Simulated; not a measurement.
GaN:
Space group P6₃/mmc (No. 194); a = b = 3.1543 Å, c = 7.5975 Å, α = β = 90.00°, γ = 120.00°

| atom | site | symmetry | x | y | z |
|---|---|---|---|---|---|
| Ga | 2d | -6m2 | 0.6667 | 0.3333 | 0.2500 |
| N | 2b | -6m2 | 0.0000 | 0.0000 | 0.2500 |

This is the LDA-relaxed structure.

All from LDA in a plane-wave PAW code, unless another level is named. Estimate the electronic dielectric constant ε∞ (DFPT).

5.45 (xx = yy), 3.06 (zz).

Predict the Born charges (a third of the trace).

Ga +2.34, N -2.34 e.

Space group P6_3/mmc. The workflow started from a Materials Project entry (that database holds measured and hypothetical structures alike); the Crystallography Open Database copy checked does not list it. It is not the phase usual at ambient conditions (space group No. 186, 216). Symmetry was held in the LDA relaxation; phonons on a q-mesh show weakly imaginary modes. A crystal of weakly bound layers computed without a dispersion correction: the cell and the soft elastic constants depend strongly on that. Scalar-relativistic: spin–orbit coupling is off unless named, which matters more the heavier the elements.

Potentials: the later of the program's two PAW sets.
